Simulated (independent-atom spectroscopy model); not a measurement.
## X-ray reflectivity of Au / LiF / TiSi₂ / Si

Model calculation of the specular X-ray reflectivity by Parratt recursion with Névot-Croce roughness and Henke factors; no beam divergence or background; θ is the grazing angle of incidence, not 2θ. Photon energy 10000 eV; layers from the top.

| layer | density (g/cm³) | thickness (nm) | roughness of its top (nm) |
| --- | --- | --- | --- |
| Au | 17.01 | 34.2 | 0.75 |
| LiF | 2.5 | 37.7 | 0.97 |
| TiSi₂ | 3.48 | 2.59 | 0.55 |
| Si | 2.33 | substrate | 0.54 |

```
θ (°)  log₁₀ R
 0.06    -0.01
 0.07    -0.01
 0.08    -0.01
 0.09    -0.02
  0.1    -0.02
 0.11    -0.02
 0.12    -0.02
 0.13    -0.02
 0.14    -0.02
 0.15    -0.03
 0.16    -0.03
 0.17    -0.03
 0.18    -0.03
 0.19    -0.04
  0.2    -0.04
 0.21    -0.04
 0.22    -0.04
 0.23    -0.05
 0.24    -0.05
 0.25    -0.05
 0.26    -0.06
 0.27    -0.06
 0.28    -0.06
 0.29    -0.07
  0.3    -0.07
 0.31    -0.08
 0.32    -0.08
 0.33    -0.09
 0.34    -0.10
 0.35    -0.11
 0.36    -0.12
 0.37    -0.13
 0.38    -0.15
 0.39    -0.18
  0.4    -0.22
 0.41    -0.29
 0.42    -0.41
 0.43    -0.55
 0.44    -0.62
 0.45    -0.75
```

The reflectivity stays below one half from 0.42° on. Away from its ends the grid shows no minima deeper than 0.02 in log₁₀ R, and log₁₀ R is -0.7 at 0.45°.
